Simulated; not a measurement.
## MgB₂: stiffness from a series of strains

```yaml
crystal:
  lattice:
    - [3.08500, 0.00000, 0.00000]
    - [-1.54250, 2.67169, 0.00000]
    - [0.00000, 0.00000, 3.52300]
  atoms:
    - { symbol: Mg, position: [0.00000, 0.00000, 0.00000] }
    - { symbol: B, position: [0.33333, 0.66667, 0.50000] }
    - { symbol: B, position: [0.66667, 0.33333, 0.50000] }
```

Atoms are numbered in the order listed.

The cell comes from COD entry 1000026, which wasn't checked; take it as a given geometry.

Computed with an electronic-structure code, DFT, LDA, all-electron LAPW, scalar-relativistic.

The runs use a Γ-centred 15×15×12 k mesh, Fermi–Dirac smearing of 0.05 eV, basis error target 0.5 meV/atom, no spin polarisation.

The strain is applied along the Cartesian axes of the cell as listed (γ is the engineering shear, twice εxy = εyz = εzx). Fractional coordinates are held (clamped ions).

σ is the change of stress from the unstrained cell, whose pressure is -7.61 GPa (positive in compression); in σ tension is positive, so slopes are stress–strain coefficients at that pressure. In a metal the k mesh adds noise.

Only quantities that a quadratic follows smoothly over the whole series are listed; rougher ones are left out.

| γ | σxy (GPa) | σyz (GPa) |
| --- | --- | --- |
| -0.0200 | -3.67 | -1.28 |
| -0.0100 | -1.81 | -0.61 |
| 0.0000 | 0.00 | 0.00 |
| 0.0200 | 3.57 | 1.20 |

Task: Fit the series and read off the stiffness at zero strain.

Result: Least-squares fits y = p0 + p1 x + p2 x² to the rows give σxy (GPa): p1 = 181, p2 = -140; σyz (GPa): p1 = 61.9, p2 = -120.

Task: One run, at γ = 0.0100, is withheld. Predict its row.

Result: The fits give 1.80, 0.62; the run gave 1.78, 0.59.

Run times: 5 timed runs behind this (inputs of 3 atoms) needed 33 s to 3.4 min of wall time each (median 3.2 min), on one thread of Arm Neoverse V1. Launch command: `dft run input.yaml --threads 1 --pin off --max-ram 4096MiB --backend cpu --events-out ev --progress --plain --runs-dir out`. The hosts were shared with other jobs. The program was a development build.
